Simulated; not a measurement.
BeS:
```
BeS
1.0
    3.42358     0.00000     0.00000
   -1.71179     2.96490     0.00000
    0.00000     0.00000     7.74641
Be S
3 3
Direct
  0.00000   0.50000   0.33333
  0.50000   0.50000   0.66667
  0.50000   0.00000   0.00000
  0.00000   0.50000   0.83333
  0.50000   0.50000   0.16667
  0.50000   0.00000   0.50000
```

Tensor components refer to the Cartesian frame of this cell.

Task: Give the high-frequency dielectric tensor and the Born effective charge tensors of the independent atoms from DFPT, PBEsol in a plane-wave PAW code.

Result: 
ε∞:
```
6.88  0.00  0.00
0.00  6.88  0.00
0.00  0.00  7.51
```
Z* of atom 1 (Be), rows: field, columns: displacement, in e:
```
2.08  0.37  0.00
0.37  1.65  0.00
0.00  0.00  1.89
```
Z* of atom 4 (S), rows: field, columns: displacement, in e:
```
-2.02  -0.26   0.00
-0.26  -1.72   0.00
 0.00   0.00  -1.89
```

Space group P6_422. The start of the workflow was typed in or built on a structure type; neither database checked (COD, Materials Project) lists it. COD files the formula under space group No. 216, so this cell is another polymorph or a model. Its standing as an ambient phase is unchecked. Symmetry was held in the PBEsol relaxation; phonons on a q-mesh show no instability.

Potentials: the later of the program's two PAW sets.
